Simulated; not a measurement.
Input:

Input:
```yaml
crystal:
  lattice:
    - [0.0, 2.2012602338, 2.2012602338]
    - [2.2012602338, 0.0, 2.2012602338]
    - [2.2012602338, 2.2012602338, 0.0]
  atoms:
    - { symbol: Al, position: [0.0, 0.0, 0.0] }
    - { symbol: N, position: [0.25, 0.25, 0.25] }
kpoints:
  mp_grid: { grid: [11, 11, 11] }
  band_path:
    path:
      - [[0.0, 0.0, 0.0], [0.5, 0.0, 0.5], [0.625, 0.25, 0.625]]  # Γ-X-U
      - [[0.375, 0.375, 0.75], [0.0, 0.0, 0.0], [0.5, 0.5, 0.5], [0.5, 0.25, 0.75], [0.5, 0.0, 0.5]]  # K-Γ-L-W-X
      - [VBM, CBM]
    npoints: 18
basis: { xc_grid: 2 }
hamiltonian:
  xc: pbe
  pseudopotentials: { paw: { folder: ./paw }, kind: paw }
scf:
  n_extra_bands: 8
  convergence: { dr2_threshold: 0.0000000001 }
  occupations: { method: fixed }
checkpoint: { write: static.run }
output:
  forces: true
  stress: true
  eigenvalues: true
  cutoff_correction: 700 eV
  dos:
    e_range: [-15.0, 12.0]
    de: 0.05
    nscf_kmesh: { grid: [16, 16, 16] }
    projected: { site_lists: { cell: [Al, N] } }
```

Output (shortened):

```
Pseudopotential: Al, paw, valence charge 3
Pseudopotential: N, paw, valence charge 5
Functional definition: PBE
Crystal: 2 atoms, lattice volume = 21.333 Å³
Basis set: ecut = 420 eV, 411 PW (Γ), exchange–correlation on 48×48×48 points (8 copies of the dense FFT grid, shifted against one another)
Bands: 12, of which v1, the nominal top of the filled ones, is band 4 counted from 1 (3 counted from 0)
Symmetry: 24 space group operations
Space group: F-43m (ITA 216), of the structure as read, at distance tolerance 2.8e-5 Å
k-points: 56 of 1331 (time reversal used)
SCF iter   1: F=—  HF=-925.614807 eV  |F-HF|=—  |Δ(HF+E_count)|=         —  Δρ=1.35e-1  dr2=4.82e0  ethr=3.10e-3  ⟨swp⟩=4.0  Hψ=3599  notcnv=0  defer=176
preconditioner: auto → none
SCF iter   2: F=—  HF=-924.443211 eV  |F-HF|=—  |Δ(HF+E_count)|=    1.17e0  Δρ=7.81e-2  dr2=7.99e-1  ethr=3.10e-3  ⟨swp⟩=2.5  Hψ=1625  notcnv=0  defer=259
SCF iter   3: F=—  HF=-924.223420 eV  |F-HF|=—  |Δ(HF+E_count)|=   2.20e-1  Δρ=2.31e-2  dr2=5.86e-2  ethr=3.10e-3  ⟨swp⟩=2.4  Hψ=1124  notcnv=0  defer=322
SCF iter   4: F=—  HF=-924.216852 eV  |F-HF|=—  |Δ(HF+E_count)|=   6.57e-3  Δρ=1.25e-3  dr2=1.34e-4  ethr=7.32e-4  ⟨swp⟩=2.0  Hψ=733  notcnv=0  defer=334
SCF iter   5: F=—  HF=-924.216804 eV  |F-HF|=—  |Δ(HF+E_count)|=   4.77e-5  Δρ=4.14e-4  dr2=9.27e-6  ethr=1.68e-6  ⟨swp⟩=2.7  Hψ=742  notcnv=0  defer=325
SCF iter   6: F=—  HF=-924.216782 eV  |F-HF|=—  |Δ(HF+E_count)|=   2.23e-5  Δρ=2.55e-5  dr2=7.13e-8  ethr=1.16e-7  ⟨swp⟩=2.0  Hψ=693  notcnv=0  defer=161
SCF iter   7: F=—  HF=-924.216783 eV  |F-HF|=—  |Δ(HF+E_count)|=   7.48e-7  Δρ=3.58e-6  dr2=1.35e-9  ethr=8.91e-10  ⟨swp⟩=2.9  Hψ=868  notcnv=0  defer=157
SCF iter   8: F=-924.216783 eV  HF=-924.216783 eV  |F-HF|=3.30e-12  |Δ(HF+E_count)|=   3.04e-9  Δρ=2.02e-7  dr2=4.22e-12  ethr=1.25e-12  ⟨swp⟩=9.2  Hψ=3579  notcnv=0
SCF 1 converged in 8 iterations: F = -924.216783 eV  dr2 = 4.22e-12
NSCF: frozen V_eff on 16 k-points
NSCF: frozen V_eff on 16 k-points
NSCF: frozen V_eff on 16 k-points
NSCF: frozen V_eff on 16 k-points
NSCF: frozen V_eff on 6 k-points
NSCF: frozen V_eff on 11 k-points
NSCF: frozen V_eff on 11 k-points
NSCF: frozen V_eff on 9 k-points
NSCF: frozen V_eff on 5 k-points
NSCF: frozen V_eff on 6 k-points
NSCF: frozen V_eff on 4 k-points
NSCF: frozen V_eff on 2 k-points
NSCF: frozen V_eff on 6 k-points
NSCF: frozen V_eff on 4 k-points
NSCF: frozen V_eff on 2 k-points
NSCF: frozen V_eff on 5 k-points
NSCF: frozen V_eff on 2 k-points
NSCF: frozen V_eff on 129 k-points
NSCF: frozen V_eff on 145 k-points
SCF converged after 8 iterations
Free energy (F): -924.216783 eV
Harris-Foulkes:  -924.216783 eV  (|F-HF|=3.30e-12)
Internal energy: -924.216783 eV  (E = F + TS)
E sigma→0 (E₀):  -924.216783 eV
Estimated correction to a cutoff of 700 eV: -0.002744 eV
Fermi energy:    6.718816 eV
--- Per-component energies (eV) ---
  E_band       = 13.722656
  E_kinetic    = 155.713986
  E_local      = -211.345022  (includes V_loc(G=0)·N_el)
  E_nonlocal   = 44.471056
  E_hartree    = 77.731763
  E_xc         = -98.764221
  E_vxc        = -106.612160  (∫ρ·V_xc dr)
  E_paw        = -597.748189  (= ΣΔE_a)
  E_vpaw       = -23.969550  (= ΣTr[D̂ρ^β])
  E_aug_tail   = 0.000843  (compensation charges beyond the density's cutoff)
  E_ewald      = -294.276998
  E_smearing   =  0.000000  (= −TS)
  E_closure    = 0.000000  (closes the sum)
  Σ components = -924.216783   (vs F -924.216783, Δ=0.00e0)
  [band-id]    e_kinetic+e_local+e_nonlocal+2·e_hartree+e_vxc+e_vpaw+e_augmentation_tail = 13.722679   (vs E_band 13.722656, Δ=2.27e-5)
--- Forces (eV/Å), atoms counted from 1 ---
  atom   1  Al     0.00000000     0.00000000     0.00000000
  atom   2  N      0.00000000     0.00000000     0.00000000
  max |Σ_I F_I| component: 1.39e-16 eV/Å
--- Stress (GPa, compression-positive) ---
        0.000561       0.000000       0.000000
        0.000000       0.000561       0.000000
        0.000000       0.000000       0.000561
  P = ⅓ Tr σ = 0.0006 GPa (0.006 kbar)
--- Band table (eV; the first three rows and the last of 56) ---
  k-point 0: bands = ["-8.1098", "6.7188", "6.7188", "6.7188", "10.6993", "19.0659", "19.0659", "19.0659", "24.1295", "24.1295", "25.5395", "25.5395"]
  k-point 1: bands = ["-7.9922", "6.0311", "6.6764", "6.6764", "11.2703", "18.7390", "19.1784", "19.1784", "23.0375", "23.0375", "24.8642", "27.0911"]
  k-point 2: bands = ["-7.6546", "4.6294", "6.5671", "6.5671", "12.3017", "18.0321", "19.1980", "19.1980", "22.3667", "22.3667", "24.0148", "29.3247"]
  k-point 55: bands = ["-5.5003", "2.8739", "3.2500", "4.4298", "12.6854", "17.4868", "18.6456", "19.0056", "23.4186", "25.3049", "31.1420", "31.8041"]
```

Cost: very roughly 9 core-seconds on shared cores.

Symmetry was held in the PBE relaxation.

Potentials: the earlier of the program's two PAW sets.

The program is a plane-wave DFT code.
